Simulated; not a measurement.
With plane-wave PAW LDA, ZrRh in the CsCl type structure (Pm-3m) relaxes to a = 3.229 Å. Against the elements it lies at -0.75 eV/atom, with no fitted shifts.

Electronic character: metallic (no gap).

The bulk modulus is 194 GPa. The relaxed-ion elastic constants in GPa are C11 = 206, C12 = 185, C44 = 45.9. The elastic constants imply a Debye temperature near 217 K. The highest mode at Γ lies at 165 cm⁻¹.

The workflow started from an entry of the Crystallography Open Database (COD), which files this formula under 2 space groups. Its standing as an ambient phase is unchecked. The LDA relaxation kept the symmetry of its start; of distortions, only those at the zone centre were tested. No spin polarisation was allowed. As this level gives no gap, shear constants depend on the k-mesh and smearing (Fermi–Dirac, 0.1 eV here). As this level gives no gap, phonon frequencies hold no LO–TO term and depend on the k-mesh and smearing (Fermi–Dirac, 0.1 eV here). The references are the lowest solids computed at this level, not always the standard phases. Scalar-relativistic: spin–orbit coupling is off unless named, which matters more the heavier the elements.

Potentials: the later of the program's two PAW sets.
